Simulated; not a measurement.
FSi:
```
CELL_PARAMETERS angstrom
      3.96664     0.00000     0.00000
     -1.98332     3.43521     0.00000
      0.00000     0.00000    34.00000
ATOMIC_POSITIONS crystal
  Si 0.33333 0.66667 0.48970
  Si 0.66667 0.33333 0.51030
  F  0.33333 0.66667 0.44181
  F  0.66667 0.33333 0.55819
```
Free-standing layer in the xy plane with vacuum along z and no interaction between images.

Relaxed with PBE.

### Question
Tabulate the total density of states from the unnamed program at the PBE level (PAW).

### Answer
States/eV per cell of 4 atoms, means over 0.25 eV bins, energy of the bin centre from the valence-band maximum.

| E (eV) | total |
|---|---|
| -7.90 | 1.65 |
| -7.65 | 2.28 |
| -7.40 | 2.80 |
| -7.15 | 1.18 |
| -6.90 | 0.00 |
| -6.65 | 0.00 |
| -6.40 | 0.00 |
| -6.15 | 1.31 |
| -5.90 | 9.57 |
| -5.65 | 4.24 |
| -5.40 | 6.30 |
| -5.15 | 9.18 |
| -4.90 | 5.00 |
| -4.65 | 3.51 |
| -4.40 | 0.87 |
| -4.15 | 0.32 |
| -3.90 | 2.00 |
| -3.65 | 1.25 |
| -3.40 | 0.85 |
| -3.15 | 0.65 |
| -2.90 | 0.53 |
| -2.65 | 0.43 |
| -2.40 | 0.81 |
| -2.15 | 1.02 |
| -1.90 | 1.05 |
| -1.65 | 1.09 |
| -1.40 | 1.24 |
| -1.15 | 1.71 |
| -0.90 | 1.11 |
| -0.65 | 0.81 |
| -0.40 | 0.64 |
| -0.15 | 0.49 |
| 0.10 | 0.02 |
| 0.35 | 0.00 |
| 0.60 | 0.00 |
| 0.85 | 0.19 |
| 1.10 | 0.36 |
| 1.35 | 0.53 |
| 1.60 | 0.72 |
| 1.85 | 1.80 |
| 2.10 | 0.94 |
| 2.35 | 0.77 |
| 2.60 | 0.60 |
| 2.85 | 0.53 |
| 3.10 | 1.55 |
| 3.35 | 1.78 |
| 3.60 | 2.16 |
| 3.85 | 1.88 |
| 4.10 | 1.42 |
| 4.35 | 0.96 |
| 4.60 | 1.31 |
| 4.85 | 1.96 |
| 5.10 | 1.40 |
| 5.35 | 1.53 |

Space group P-3m1 (capped honeycomb (chair)-type). The layer was typed in or built on a layer type; whether it exists free-standing was not checked. Symmetry was held in the PBE relaxation; whether a distortion lowers the energy is not shown.

Potentials: the earlier of the program's two PAW sets.
